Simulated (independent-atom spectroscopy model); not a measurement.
X-ray reflectivity of La / AlN / Ru / CeO₂ / GaAs

Simulated: specular X-ray reflectivity by Parratt recursion with Névot-Croce roughness and Henke factors; no beam divergence or background; θ is the grazing angle of incidence, not 2θ. Photon energy 8047.8 eV; layers from the top.

```csv
layer,density (g/cm³),thickness (nm),roughness of its top (nm)
La,5.7,3.96,0.31
AlN,3.06,1.92,0.64
Ru,11.53,2.52,0.62
CeO₂,6.6,14.7,0.28
GaAs,5.32,substrate,0.76
```

| θ (°) | log₁₀ R |
| --- | --- |
| 0.09 | -0.04 |
| 0.13 | -0.06 |
| 0.17 | -0.08 |
| 0.21 | -0.10 |
| 0.25 | -0.13 |
| 0.29 | -0.18 |
| 0.33 | -0.29 |
| 0.37 | -0.54 |
| 0.41 | -0.99 |
| 0.45 | -1.37 |
| 0.49 | -1.72 |
| 0.53 | -1.96 |
| 0.57 | -1.90 |
| 0.61 | -1.82 |
| 0.65 | -1.74 |
| 0.69 | -1.64 |
| 0.73 | -1.59 |
| 0.77 | -1.63 |
| 0.81 | -1.74 |
| 0.85 | -1.86 |
| 0.89 | -1.98 |
| 0.93 | -2.10 |
| 0.97 | -2.27 |
| 1.01 | -2.51 |
| 1.05 | -2.83 |
| 1.09 | -3.16 |
| 1.13 | -3.38 |
| 1.17 | -3.38 |
| 1.21 | -3.25 |
| 1.25 | -3.15 |
| 1.29 | -3.12 |
| 1.33 | -3.15 |
| 1.37 | -3.23 |
| 1.41 | -3.32 |
| 1.45 | -3.42 |
| 1.49 | -3.57 |
| 1.53 | -3.83 |
| 1.57 | -4.22 |
| 1.61 | -4.62 |
| 1.65 | -4.66 |

The reflectivity stays below one half from 0.37° on. Away from its ends the grid shows 2 minima deeper than 0.02 in log₁₀ R, and log₁₀ R is -4.7 at 1.65°.
